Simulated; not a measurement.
Consider the following.

LaSe (rock salt), conventional cell a = 6.107 Å, b = 6.107 Å, c = 6.107 Å, α = 90.00°, β = 90.00°, γ = 90.00°. The calculation uses the primitive cell of 2 atoms, to which meshes and values per cell refer.

Equation-of-state scan: isotropic scaling of the cell above, V₀ being its volume. Symmetry pins the atoms to their sites.

Level of theory: r2SCAN (plane waves to 500 eV, PAW, scalar-relativistic). k mesh 13×13×13 (Γ-centred), Fermi-Dirac smearing 0.05 eV. The energy includes the smearing's −TS. Stress and pressure are positive under compression. LaSe is run without spin polarisation. LaSe was relaxed with its symmetry unable to fall. ΔE is measured from the relaxed starting cell.

The scan covers V/V₀ from 0.840 to 1.160 in 9 points.

**Question.** What is the fitted pressure derivative B₀′?

**Answer.** 4.5.

**Question.** What bulk modulus B₀ follows from a third-order Birch-Murnaghan fit?

**Answer.** 72.3 GPa.

(Under strain, the slope of the energy per volume gives the stress and its curvature an elastic modulus.)
